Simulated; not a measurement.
Free-standing sheets of RuF2, 1H MX2-type layer and W, flat honeycomb-type layer are relaxed with plane-wave PAW r²SCAN+D4. Aligned at the vacuum level, what band offsets and what type of junction result?

RuF2: VBM -7.61, CBM -6.34 eV; W: VBM -5.03, CBM -4.55 eV. Valence offset 2.58 eV (W higher), conduction offset 1.79 eV (RuF2 lower): type III (broken gap).

Mismatch of the primitive lattice constants: 3.057 against 4.120 Å, 25.8 %.

Natural alignment of Kohn–Sham levels: no interface dipole, strain or quasiparticle shift.

Spin orders computed, not proven ground states: RuF2, 1H MX2-type layer ferromagnetic; W, flat honeycomb-type layer antiferromagnetic. All cells were relaxed under the symmetry of their starts (and spin orders); stability against distortions was not tested throughout. Scalar-relativistic: spin–orbit coupling is off unless named, which matters more the heavier the elements. Constructed layers (a layer type filled with these elements): RuF2, 1H MX2-type layer; W, flat honeycomb-type layer.

Potentials: the later of the program's two PAW sets.
